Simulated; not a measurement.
**Ca5Ir2N6, one structure, two calculations**

Cell: a Materials Project structure (computed, not necessarily an observed phase), taken as it stands.

```
Ca Ir N
1.0
     5.02973   -3.36369    0.00000
     5.02973    3.36369    0.00000
    -3.00209    0.00000   12.09398
Ca Ir N
10 4 12
Direct
  0.62561 0.37439 0.75000
  0.37439 0.62561 0.25000
  0.31661 0.80273 0.00083
  0.19727 0.68339 0.49917
  0.68339 0.19727 0.99917
  0.80273 0.31661 0.50083
  0.28417 0.03893 0.72353
  0.96107 0.71583 0.77647
  0.71583 0.96107 0.27647
  0.03893 0.28417 0.22353
  0.70189 0.83422 0.55309
  0.16578 0.29811 0.94691
  0.29811 0.16578 0.44691
  0.83422 0.70189 0.05309
  0.59508 0.67334 0.64027
  0.32666 0.40492 0.85973
  0.40492 0.32666 0.35973
  0.67334 0.59508 0.14027
  0.29733 0.28484 0.59531
  0.71516 0.70267 0.90469
  0.70267 0.71516 0.40469
  0.28484 0.29733 0.09531
  0.91668 0.99570 0.62745
  0.00430 0.08332 0.87255
  0.08332 0.00430 0.37255
  0.99570 0.91668 0.12745
```

Sites (sets of like atoms) are named by element and the number of their first atom in this list.

First run. Level of theory: DFT, PBE, plane waves and PAW, scalar-relativistic, collinear spin, 420 eV cutoff, Γ-centred 6×6×3 k-points, Fermi–Dirac smearing 0.05 eV. Start moments as typed (μB): 1 on each Ir, none on the rest.

| site | atom | V_zz (10²¹ V/m²) | η |
| --- | --- | --- | --- |
| Ca1 | 1 | -2.69 | 0.02 |
| Ca3 | 3 | 2.23 | 0.84 |
| Ca7 | 7 | 2.80 | 0.32 |
| Ir | 11 | 22.0 | 0.90 |
| N15 | 15 | -3.67 | 0.53 |
| N19 | 19 | 1.34 | 0.84 |
| N23 | 23 | -3.15 | 0.44 |

Second run. The same atoms and settings, except that the functional is r2SCAN and the cutoff is 500 eV.

(1) What does the second run give?

## Answers

(1) 

```
site  atom   V_zz     η  change of V_zz
 Ca1     1  -2.71  0.00           -0.02
 Ca3     3   2.32  0.85           +0.09
 Ca7     7   2.85  0.37           +0.05
  Ir    11   21.9  0.67           -0.08
 N15    15  -4.07  0.53           -0.40
 N19    19   1.56  0.87           +0.22
 N23    23  -3.57  0.41           -0.42
```

The largest change of V_zz is on N23, from -3.15 to -3.57. The whole tensor moves most on Ir, by 2.76 along its most changed direction. In per cent, |V_zz| changes by +1 to +4 on Ca, 0 on Ir, +11 to +13 on N (all sites that start above 2). Where |V_zz| stays above 0.1, η moves most on Ir, from 0.90 to 0.67.

With no gap above 0.1 eV, as in a metal, the gradients can converge slowly in k. Spin–orbit coupling is left out, which by the program's warning shifts gradients at and beside heavy atoms such as Ir by some per cent, and by up to a factor of two. Semilocal functionals make gaps too small and can close them, so the real compound need not be a metal. The start moments die out, and the run ends without spin.
For the first run: The largest force is 0.3 eV/Å, so the atoms aren't at the calculated equilibrium and relaxing them would move these values.
For the second run: The largest force is 0.8 eV/Å, so the atoms aren't at the calculated equilibrium and relaxing them would move these values. The program didn't check the stability of this electronic state in full, so a lower one may lie near.

Time and hardware: of two timed runs behind this (inputs of 26 atoms), the shorter took 5.1 min of wall time and the longer 13 min, on 2 threads of Arm Neoverse V2. Launch command: `dft run input.yaml --threads 2 --pin off --max-ram 5120MiB --backend cpu --events-out ev --progress --plain --runs-dir out`. The hosts were shared with other jobs. The program was a development build.
